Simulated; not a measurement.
In the unnamed program at the PBE+D3(BJ) level (PAW), BN in the hexagonal phase (P6_3mc; Pearson symbol hP12) relaxes to a = 2.506 Å, c = 19.800 Å. B on 2a has 3 nearest neighbours from 1.45 Å (trigonal planar); N on 2b has 3 nearest neighbours from 1.45 Å (trigonal planar); B on 2b has 3 nearest neighbours from 1.45 Å (trigonal planar); N on 2b has 3 nearest neighbours from 1.45 Å (trigonal planar). Its formation energy from the elements is -1.25 eV/atom, with no fitted shifts.

The Kohn–Sham gap is 4.16 eV (indirect). The valence maximum lies on the K–Γ line, 7 % of the way from K and the conduction minimum at M (3 equivalent valleys). The electron mass is 0.26, 1.1, 2.7 mₑ (principal values).

An equation-of-state fit gives a bulk modulus of 27.9 GPa.

The start of the workflow was typed in or built on a structure type. Its sites differ from those of the usual phase in this space group: another stacking or structure type. Symmetry was held in the PBE+D3(BJ) relaxation; its stability against distortions is not shown here. The references are the lowest solids computed at this level, not always the standard phases (solids in place of the gases).

Potentials: the earlier of the program's two PAW sets.
